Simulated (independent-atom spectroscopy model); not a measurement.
## Ti₄NiS₈: X-ray fluorescence

Material: Ti₄NiS₈, density 3.662 g/cm³ (from a DFT-relaxed cell). Calculated with the Sherman equation for a thick sample under monochromatic light: primary fluorescence only, ideal detector. Only a fixed set of main lines is modelled (Kα, Kβ; from Sc Lℓ, Lη, Lα, Lβ1-4,6,15, Lγ1-3; from Gd Mα and Mβ, which are rough), and Siegbahn partners within 80 eV are merged at their weighted mean. Lines under 1 keV or 0.3 % are left out.

Input settings:

```yaml
task: "xrf"
elements: ["Ti", "Ni", "S"]
counts: [4, 1, 8]
density: 3.662   # g/cm^3
photon_energy: 8.048   # keV
incidence_angle: 45   # deg
take_off_angle: 45   # deg
```

Conditions: 8.048 keV photons, incidence 45°, take-off 45° from the surface.

| energy (keV) | assignment | relative intensity | depth (μm) |
| --- | --- | --- | --- |
| 2.307 | S Kα1,2 | 15.4 | 2.9 |
| 2.464 | S Kβ1,3 | 1.1 | 3.3 |
| 4.509 | Ti Kα1,2 | 100.0 | 4.5 |
| 4.932 | Ti Kβ1,3 | 15.3 | 5.3 |

The depth is the 1/e sampling depth of each line in this geometry.

No peak is listed for Ni: its lines are not excited, lie outside the range or fall under the cut.
